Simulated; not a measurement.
According to LDA in a plane-wave PAW code, MoPt2 in the orthorhombic phase (Immm; Mo on 2a, Pt on 4i) relaxes to a = 2.728 Å, b = 3.911 Å, c = 8.216 Å. Mo has 12 nearest neighbours from 2.73 Å (cuboctahedral); Pt has 12 nearest neighbours from 2.68 Å (cuboctahedral). Against the elements it lies at -0.42 eV/atom, with no fitted shifts.

Electronic character: metallic (no gap).

An equation-of-state fit gives a bulk modulus of 321 GPa. The highest mode at Γ lies at 190 cm⁻¹.

The workflow started from a Materials Project entry (that database holds measured and hypothetical structures alike); the Crystallography Open Database files this formula in space group No. 71, but the cells were not matched. Its standing as an ambient phase is unchecked. The LDA relaxation kept the symmetry of its start; of distortions, only those at the zone centre were tested. The run is not spin-polarised. As this level gives no gap, phonon frequencies hold no LO–TO term and depend on the k-mesh and smearing (Fermi–Dirac, 0.1 eV here). Axis ratios of metals converge slowly with the k-mesh, so a and c are less sure than the volume. The references are the lowest solids computed at this level, not always the standard phases. Spin–orbit coupling is left out wherever it is not named.

Potentials: the later of the program's two PAW sets.
